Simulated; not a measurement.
SiS$_{2}$ (space group I-42d)

```yaml
crystal:
  lattice:
    - [-2.68646, 2.68646, 4.30813]
    - [2.68646, -2.68646, 4.30813]
    - [2.68646, 2.68646, -4.30813]
  atoms:
    - { symbol: Si, position: [0.75000, 0.25000, 0.50000] }
    - { symbol: Si, position: [0.00000, 0.00000, 0.00000] }
    - { symbol: S, position: [0.10798, 0.12500, 0.48298] }
    - { symbol: S, position: [0.87500, 0.35798, 0.98298] }
    - { symbol: S, position: [0.64202, 0.62500, 0.51702] }
    - { symbol: S, position: [0.37500, 0.89202, 0.01702] }
```

The atoms are displaced by Q × the pattern below (from a DFPT mode at Γ, largest move 1; Q in Å), at fixed cell.

```csv
atom,x,y,z
Si1,0.000,0.000,1.000
Si2,0.000,0.000,1.000
S3,0.618,0.000,-0.438
S4,0.000,0.618,-0.438
S5,-0.618,0.000,-0.438
S6,0.000,-0.618,-0.438
```

Computed with LDA (plane waves to 420 eV, PAW, scalar-relativistic). k mesh 9×9×9 (Γ-centred), Fermi-Dirac smearing 0.05 eV. E stands for the smeared free energy. SiS2 was relaxed with its symmetry unable to fall. This is one of several known forms of SiS2; the measured ambient cells at hand have space group No. 72. ΔE is measured from the undisplaced structure.

| Q (Å) | ΔE (meV/cell) |
|---|---|
| -0.100 | 504 |
| -0.067 | 224 |
| -0.033 | 56 |
| 0.000 | 0 |
| 0.033 | 56 |
| 0.067 | 224 |
| 0.100 | 504 |

Question: Which DFPT wavenumber at Γ belongs to this mode?
A. 275 cm⁻¹
B. 200 cm⁻¹
C. 548 cm⁻¹
D. 459 cm⁻¹

Answer: D, 459 cm⁻¹. The curvature of the scan gives 459 cm⁻¹

(A displaced cell: forces are minus the slopes of the energy, force constants its curvatures, and phonons follow from these.)
